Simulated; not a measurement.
La2NCl3:
Space group Ibam (No. 72); a = 6.9466 Å, b = 13.8300 Å, c = 6.1704 Å, α = β = γ = 90.00°

```
atom  site  symmetry       x       y       z
----  ----  --------  ------  ------  ------
La      8j       ..m  0.1770  0.0937  0.0000
N       4a       222  0.0000  0.0000  0.2500
Cl      4b       222  0.0000  0.5000  0.2500
Cl      8j       ..m  0.3115  0.3031  0.0000
```
(The calculation used a cell of 12 atoms; values per cell refer to that cell.)

Relaxed at zero pressure with r²SCAN in a plane-wave PAW code.

### Question
The volume is lowered by 6 % and shape and atoms relax at that volume. What pressure results, and how do the axes share the change?

### Answer
3.1 GPa; a -3.2 %, b -1.4 %, c -1.5 %; the energy rises by 14 meV/atom.

### Question
The gap sampled on the k-mesh is 3.77 eV before. And after?

### Answer
3.45 eV.

### Question
Give the new structure.

### Answer

Space group Ibam (No. 72); a = 6.727 Å, b = 13.634 Å, c = 6.076 Å, α = β = γ = 90.00°

```
atom  site  symmetry       x       y       z
----  ----  --------  ------  ------  ------
La      8j       ..m  0.1800  0.0957  0.0000
N       4a       222  0.0000  0.0000  0.2500
Cl      4b       222  0.0000  0.5000  0.2500
Cl      8j       ..m  0.2917  0.3074  0.0000
```

The phase is kept; no other phase was compared at this pressure.

The first step of the workflow began from a Materials Project structure, measured or hypothetical; the Crystallography Open Database copy checked does not list it. Its standing as an ambient phase is unchecked. The r²SCAN relaxation kept the symmetry of its start; its stability against distortions is not shown here. Scalar-relativistic: spin–orbit coupling is off unless named, which matters more the heavier the elements.

Potentials: the later of the program's two PAW sets.
